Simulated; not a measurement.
Problem. Monolayer Pt (flat square-type, P4/mmm in the vacuum cell, 1 atoms) is relaxed with the unnamed program at the PBE level (PAW). What in-plane lattice constant results?

Solution. a = 2.522 Å.

Electronic character: metallic. Work function: 6.20 eV. Gap with spin–orbit coupling: none.

The layer was typed in or built on a layer type; whether it exists free-standing was not checked. It is flat by the symmetry kept. The cell was relaxed with PBE under the symmetry of its start; its stability against distortions is not shown here. The workflow began spin-polarised and lost its moments. The cell computed holds a single atom, so no antiferromagnetic order was within reach. Spin–orbit coupling is left out wherever it is not named.

Potentials: the later of the program's two PAW sets.
